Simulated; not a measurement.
## Notes on BaIr$_{2}$C$_{2}$

```xyz
5
Lattice="0.0000 3.9065 0.0000 3.9065 0.0000 0.0000 1.9532 1.9532 -5.6622" Properties=species:S:1:pos:R:3 pbc="T T T"
Ir    1.9532    3.9065   -2.8311
Ir    3.9065    1.9532   -2.8311
C     1.9532    1.9532   -1.4155
C     3.9065    3.9065   -4.2466
Ba    0.0000    0.0000    0.0000
```

Method: r2SCAN, spin-orbit coupling; PAW, plane waves to 500 eV, 6×6×6 Γ-centred mesh, fermi-dirac occupations (width 0.1 eV), atoms fixed.

The state carries no moments; the state need not be the lowest.

- Formation energy: 0.78 eV an atom against the elements' usual phases (free molecules for gases, crystals otherwise, with no correction for O₂ or N₂), so at this geometry it isn't bound against them. Relaxing would lower it.
- Forces: The largest is on C3 (and as large on other atoms): 4.83 eV/Å, components (0.00, 0.00, -4.83). It makes 54° with the line to a nearest neighbour, Ir1 at 2.41 Å.
- Electronic structure: It is a metal, with about 1.5 states/eV a cell as the mean within 0.25 eV of the Fermi level, mostly Ir d (69 %) and C p (21 %).
- Stress: The pressure is -19.5 GPa (compression positive), so with the atoms held at these fractions the cell would first shrink; the forces are large, so a full relaxation may end otherwise. The principal stresses -22.0, -22.0, -14.4 GPa differ, so its shape would change too.

Origin: a known structure type with other elements, at an estimated volume, so it need not be a known compound. Caveats: atoms or cell far from equilibrium.

Cost: the run behind this (5 atoms in its input) took 4.6 min (wall time) on 2 threads (processor not recorded). The program was a development build.
